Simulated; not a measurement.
Starting cell, ZrSnTe (space group P4/nmm):

```
ZrSnTe
1.0
    4.01242     0.00000     0.00000
    0.00000     4.01242     0.00000
    0.00000     0.00000    17.23480
Zr Sn Te
4 4 4
Direct
  0.50000   0.00000   0.13223
  0.50000   0.00000   0.63223
  0.00000   0.50000   0.36777
  0.00000   0.50000   0.86777
  0.00000   0.00000   0.00000
  0.00000   0.00000   0.50000
  0.50000   0.50000   0.00000
  0.50000   0.50000   0.50000
  0.50000   0.00000   0.30925
  0.50000   0.00000   0.80925
  0.00000   0.50000   0.19075
  0.00000   0.50000   0.69075
```

A phonon eigenvector at Z = (0.0, 0.0, 0.5) is frozen into this cell: atom i moves by Q times the vector below, so Q is the largest atomic displacement, in Å. The cell is held. It is one choice among 2 degenerate patterns. (q is in reciprocal vectors of the primitive cell; the cell shown is doubled to hold the pattern.)

```
atom      x       y      z
----  -----  ------  -----
Zr1   0.000   1.000  0.000
Zr2   0.000  -1.000  0.000
Zr3   0.000  -1.000  0.000
Zr4   0.000   1.000  0.000
Sn5   0.000  -0.223  0.000
Sn6   0.000   0.223  0.000
Sn7   0.000  -0.223  0.000
Sn8   0.000   0.223  0.000
Te9   0.000   0.659  0.000
Te10  0.000  -0.659  0.000
Te11  0.000  -0.659  0.000
Te12  0.000   0.659  0.000
```

Method: LDA (plane waves to 420 eV, PAW, scalar-relativistic). k mesh 12×12×3 (Γ-centred), Fermi-Dirac smearing 0.05 eV. E stands for the smeared free energy. With partly filled bands, energies and forces of such displacements shift with the k mesh and the smearing. At this level the filled and empty bands of ZrSnTe overlap by about 0.2 eV, so it has no gap. Spin-orbit coupling is left out, though Te is heavy. This structure of ZrSnTe comes from the Materials Project and wasn't matched to a measured cell, so whether it has been observed is unchecked. ZrSnTe is run without spin polarisation. ZrSnTe was relaxed with its symmetry unable to fall. The zero of ΔE is the undisplaced structure.

```
Q (Å)   ΔE (meV/cell)
------  -------------
-0.180           1084
-0.120            473
-0.060            117
0.000               0
0.060             117
0.120             473
0.180            1084
```

### Question
Which DFPT wavenumber at Z = (0.0, 0.0, 0.5) belongs to this mode?
A. 202 cm⁻¹
B. 170 cm⁻¹
C. 85 cm⁻¹
D. 46 cm⁻¹

### Answer
B, 170 cm⁻¹. The curvature of the scan gives 170 cm⁻¹

(A displaced cell: forces are minus the slopes of the energy, force constants its curvatures, and phonons follow from these.)
